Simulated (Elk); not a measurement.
## Doping CdF2 through the nuclear charge of F

The nuclei carry fractional charges, and the cell as many electrons: an alchemical model of alloying.

The cell is held:

```
cell (Å)
  0.0000 2.6940 2.6940
  2.6940 0.0000 2.6940
  2.6940 2.6940 0.0000
atom  nuclear charge  fractional position
  1  48.00  0.0000 0.0000 0.0000
  2  9.00  0.2500 0.2500 0.2500
  3  9.00  0.7500 0.7500 0.7500
```

The cell is entry 9009006 of the Crystallography Open Database, unrelaxed.

Level of theory: DFT with PBEsol, scalar-relativistic, in Elk 11.2.3 (with local patches); a Γ-centred 10×10×10 k mesh, Fermi–Dirac smearing of 0.054 eV, R·Kmax = 7.5, lmax = 8, sphere radii Cd 2.36, F 1.82 bohr, no spin polarisation. all-electron APW+lo with Dirac cores.

The Elk basis is close to the shipped one, so empty levels can be off by a tenth of an eV or more.

Atoms 2, 3 change charge, and the electrons follow. The Cd 4s level counts as depth below the Fermi level (valence top where gapped). N(EF) comes from the interpolated density of states, gaps from the mesh and a band path.

```tsv
charges	gap (eV)	N(EF), interpolated DOS (states/eV/atom)	sphere electrons − Z, atom 2	interstitial electrons	Cd 4s (eV)
9.00 (F)	2.93	0	?	2.616	98.26
9.10 (F–Ne)	0.00	0.06	-0.309	2.609	?
9.40 (F–Ne)	0.00	0.19	-0.345	2.588	103.72
host + 0.80 e on a uniform background	0.00	0.20	-0.234	3.039	104.63
```

Task: Fill in "sphere electrons − Z, atom 2" for the row "9.00 (F)".

Result: -0.300.

Task: What belongs in the row "9.10 (F–Ne)", column "Cd 4s (eV)"?

Result: 102.84.

Time and hardware: 4 timed runs behind this (inputs of 3 atoms) needed 53 to 59 s of wall time each, on one thread of Arm Neoverse N1. Launch command: `OMP_NUM_THREADS=1 elk`. The machines were shared, so the times are rough.
